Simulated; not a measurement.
KHgF3 (perovskite, cubic but for a tiny orthorhombic distortion, space group No. 65) under volume change, DFT-r²SCAN with PAW potentials, shape and atoms relaxed at each volume.

| V (Å³/atom) | E − E(relaxed) (meV/atom) | P (GPa) | gap on the k-mesh (eV) |
|---|---|---|---|
| 16.786 | 33.9 | 7.17 | 0.97 |
| 17.339 | (withheld) | (withheld) | (withheld) |
| 17.893 | 3.3 | 1.98 | 1.05 |
| 18.446 | 0.0 | 0.01 | 1.08 |
| 18.999 | 2.9 | -1.65 | 1.10 |
| 19.553 | (withheld) | (withheld) | (withheld) |
| 20.106 | 23.6 | -4.19 | 1.13 |

What belongs in the gaps?


- 19.553, E − E(relaxed) (meV/atom): 11.1
- 19.553, P (GPa): -3.03
- 19.553, gap on the k-mesh (eV): 1.12
- 17.339, E − E(relaxed) (meV/atom): 14.1
- 17.339, P (GPa): 4.35
- 17.339, gap on the k-mesh (eV): 1.01

What does a third-order Birch–Murnaghan fit give for V₀, B₀ and B′?

V₀ = 18.45 Å³/atom, B₀ = 60.1 GPa, B′ = 4.9.

How does the gap respond to pressure near equilibrium?

dE_g/d ln V ≈ 0.9 eV, so dE_g/dP = −(dE_g/d ln V)/B₀ ≈ -14 meV/GPa (for the gap sampled on this mesh).

Space group Cmmm (a perovskite very close to cubic Pm-3m). The workflow started from a Materials Project entry (that database holds measured and hypothetical structures alike). The Crystallography Open Database files the formula under the same space group, No. 65. Whether it is the stable phase at ambient conditions was not checked. Symmetry was held in the r²SCAN relaxation; whether a distortion lowers the energy is not shown. Scalar-relativistic: spin–orbit coupling is off unless named, which matters more the heavier the elements.

Potentials: the later of the program's two PAW sets.
